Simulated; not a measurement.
PbS:
```cif
data_Pb2S2
_chemical_formula_sum 'Pb2 S2'
_space_group_name_H-M_alt 'P63/mmc'
_space_group_IT_number 194
_space_group_name_Hall '-P 6c 2c'
_cell_length_a 4.12359
_cell_length_b 4.12359
_cell_length_c 7.33336
_cell_angle_alpha 90.000
_cell_angle_beta 90.000
_cell_angle_gamma 120.000
loop_
_atom_site_label
_atom_site_type_symbol
_atom_site_symmetry_multiplicity
_atom_site_Wyckoff_symbol
_atom_site_fract_x
_atom_site_fract_y
_atom_site_fract_z
_atom_site_occupancy
Pb1 Pb 2 a 0.00000 0.00000 0.00000 1
S1 S 2 c 0.33333 0.66667 0.25000 1
```

Relaxed at zero pressure with r²SCAN in a plane-wave PAW code.

Problem. The volume is raised by 3 % and shape and atoms relax at that volume. What pressure results, and how do the axes share the change?

Solution. -1.5 GPa; a 1.2 %, b 1.2 %, c 0.6 %; the energy rises by 4 meV/atom.

Problem. The gap sampled on the k-mesh is 0.25 eV before. And after?

Solution. 0.32 eV.

Problem. Give the new structure.

Solution. 
Space group P6₃/mmc (No. 194); a = b = 4.1735 Å, c = 7.3739 Å, α = β = 90.00°, γ = 120.00°

```
atom  site  symmetry       x       y       z
----  ----  --------  ------  ------  ------
Pb      2a      -3m.  0.0000  0.0000  0.0000
S       2c      -6m2  0.3333  0.6667  0.2500
```

The phase is kept; no other phase was compared at this pressure.

Space group P6_3/mmc (NiAs type). The start of the workflow was typed in or built on a structure type; neither database checked (COD, Materials Project) lists it. It is not the phase usual at ambient conditions (space group No. 225). Symmetry was held in the r²SCAN relaxation; whether a distortion lowers the energy is not shown. Spin–orbit coupling is left out wherever it is not named.

Potentials: the earlier of the program's two PAW sets. The files were generated under PBE; for other functionals the program regenerates the frozen cores, and for LDA and PBEsol the local potential too.
